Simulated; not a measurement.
CuCl, in the lowest among the structures calculated here: F-43m (No. 216), cF8, zinc blende type; a = b = c = 5.290 Å, α = β = γ = 90.00°; Cl 4d (0.750, 0.750, 0.750); Cu 4a (0.000, 0.000, 0.000). These are PBEsol (plane waves to 420 eV, PAW, scalar-relativistic) values and carry that method's errors. Element references, the lowest calculated here: Cu (Fm-3m), Cl (Cmce); gases are represented by their molecular solids.

Predict the formation energy of this F-43m form of CuCl from the elements from PBEsol.

-0.36 eV/atom.

Static energies, no anion corrections, no zero-point energy. Values are rounded to 0.01 eV/atom. The compounds carry no spin polarisation.
